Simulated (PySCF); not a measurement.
# What different calculations give for F3Te (SMILES F[Te](F)F, multiplicity 2)

```json
[
 {"quantity": "dipole moment", "value": "2.59 D", "level": "CAM-B3LYP/def2-TZVPD, PySCF", "conditions": "[1]"},
 {"quantity": "dipole moment", "value": "2.28 D", "level": "PBE/def2-TZVPD, PySCF", "conditions": "[1]"},
 {"quantity": "dipole moment", "value": "2.33 D", "level": "r2SCAN/def2-TZVPD, PySCF", "conditions": "[1]"},
 {"quantity": "mean static polarisability", "value": "40.0 bohr³", "level": "CAM-B3LYP/def2-TZVPD, PySCF", "conditions": "[1]"},
 {"quantity": "mean static polarisability", "value": "43.1 bohr³", "level": "PBE/def2-TZVPD, PySCF", "conditions": "[1]"},
 {"quantity": "mean static polarisability", "value": "41.1 bohr³", "level": "r2SCAN/def2-TZVPD, PySCF", "conditions": "[1]"}
]
```

[1] gas phase, geometry B3LYP-D3(BJ)/def2-SVP.

Levels differ between rows, so values are not all on one footing.
